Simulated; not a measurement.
Molecular dynamics on a 2×2×1 supercell (16 atoms) of Cd2SO (ordering on wurtzite), relaxed with r2SCAN. Forces come from r2SCAN in a PAW code: Langevin thermostat and barostat (NPT), 800 K, steps of 1 fs. Computed, non-magnetic; the trajectory is short and the cell small, so nothing here is a converged average. The structure comes from a prototype and may be hypothetical.

```yaml
crystal:
  lattice:
    - [7.7185734454, 1.0e-10, 0.0]
    - [-3.8592867227, 6.6844806846, 0.0]
    - [0.0, 0.0, 6.3534432952]
  atoms:
    - { symbol: O, position: [0.3333333333, 0.1666666667, 0.0049300267] }
    - { symbol: S, position: [0.1666666667, 0.3333333333, 0.4914436399] }
    - { symbol: Cd, position: [0.3333333333, 0.1666666667, 0.6613578973] }
    - { symbol: Cd, position: [0.1666666667, 0.3333333333, 0.0922684362] }
    - { symbol: O, position: [0.3333333333, 0.6666666667, 0.0049300267] }
    - { symbol: S, position: [0.1666666667, 0.8333333333, 0.4914436399] }
    - { symbol: Cd, position: [0.3333333333, 0.6666666667, 0.6613578973] }
    - { symbol: Cd, position: [0.1666666667, 0.8333333333, 0.0922684362] }
    - { symbol: O, position: [0.8333333333, 0.1666666667, 0.0049300267] }
    - { symbol: S, position: [0.6666666667, 0.3333333333, 0.4914436399] }
    - { symbol: Cd, position: [0.8333333333, 0.1666666667, 0.6613578973] }
    - { symbol: Cd, position: [0.6666666667, 0.3333333333, 0.0922684362] }
    - { symbol: O, position: [0.8333333333, 0.6666666667, 0.0049300267] }
    - { symbol: S, position: [0.6666666667, 0.8333333333, 0.4914436399] }
    - { symbol: Cd, position: [0.8333333333, 0.6666666667, 0.6613578973] }
    - { symbol: Cd, position: [0.6666666667, 0.8333333333, 0.0922684362] }
kpoints:
  mp_grid: { grid: [3, 3, 2] }
hamiltonian:
  xc: r2scan
scf:
  occupations: { method: fermi_dirac, width: 0.069 }
md:
  ensemble: npt_langevin
  temperature: 800
  timestep: 1.0
  n_steps: 20
  initial_velocities: maxwell_boltzmann
  seed: 3704
```

Run as `dft run input.yaml --threads 4 --pin off --max-ram 3686MiB --backend cpu --events-out ev --progress --plain --runs-dir out`. It ended after 7.6 min on 4 threads of Arm Neoverse V2 (shared host); peak host memory 1.7 GiB.

```tsv
step	t (fs)	T (K)	free energy F from step 0 (meV/atom)	kinetic energy (meV/atom)	pressure (GPa)	volume (Å³/atom)	largest force (eV/Å)
0	0	750	0.0	96.9	0.49	20.49	0.04
1	1	787	0.3	101.8	0.51	20.49	0.13
2	2	808	1.2	104.5	0.52	20.49	0.26
3	3	745	2.6	96.2	0.49	20.50	0.40
4	4	675	4.4	87.2	0.46	20.50	0.55
5	5	671	6.7	86.7	0.50	20.50	0.70
6	6	705	9.5	91.1	0.59	20.49	0.85
7	7	698	12.8	90.2	0.66	20.49	0.98
8	8	654	16.3	84.6	0.70	20.49	1.10
9	9	648	20.1	83.8	0.77	20.48	1.24
10	10	661	24.1	85.5	0.85	20.48	1.38
11	11	645	28.4	83.4	0.92	20.49	1.52
12	12	647	33.0	83.6	1.01	20.48	1.67
13	13	639	37.9	82.6	1.12	20.48	1.82
14	14	570	42.8	73.7	1.21	20.47	1.96
15	15	567	47.6	73.3	1.36	20.45	2.09
16	16	530	52.1	68.5	1.47	20.44	2.21
17	17	491	55.9	63.5	1.54	20.43	2.32
18	18	524	59.2	67.7	1.64	20.43	2.41
19	19	532	62.0	68.7	1.72	20.43	2.49
20	20	543	63.7	70.2	1.76	20.43	2.52
```

The temperature starts at 750 K, is lowest at step 17 (491 K, 17 fs) and ends at 543 K. The thermostat hasn't had time to restore it. The atoms start on their lattice sites with kinetic energy alone, so much of it first passes into potential energy. The job's limit cut the run after 20 of 20 steps.

Positions (Å) and forces (eV/Å) at step 20:
```
cell (Å): 7.711 0.000 0.000; -3.855 6.678 0.000; 0.000 0.000 6.347
O    1.970   1.001   0.039     0.127   1.000   0.270
S    0.115   2.260   3.130    -0.695   0.086  -0.033
Cd   1.928   1.109   4.249     0.239   0.786   0.470
Cd  -0.008   2.258   0.626     0.220   0.090  -0.257
O   -0.090   4.486  -0.131     0.387  -0.307   2.218
S   -1.904   5.718   3.180    -0.709  -1.585  -0.725
Cd  -0.043   4.492   4.197    -0.120  -0.177  -1.124
Cd  -2.029   5.542   0.615     1.510   0.537   0.449
O    5.925   1.025   0.139    -0.657   0.631  -1.072
S    3.908   2.181   3.099    -0.267   0.131  -0.194
Cd   5.813   1.111   4.158     0.650  -0.135   0.624
Cd   3.854   2.214   0.521     0.181  -0.124   0.163
O    3.951   4.588   0.100    -1.673  -1.562  -1.055
S    1.809   5.577   3.043     1.043  -0.239   0.996
Cd   3.867   4.341   4.169    -0.082   1.087   0.111
Cd   1.945   5.563   0.650    -0.154  -0.218  -0.843
```
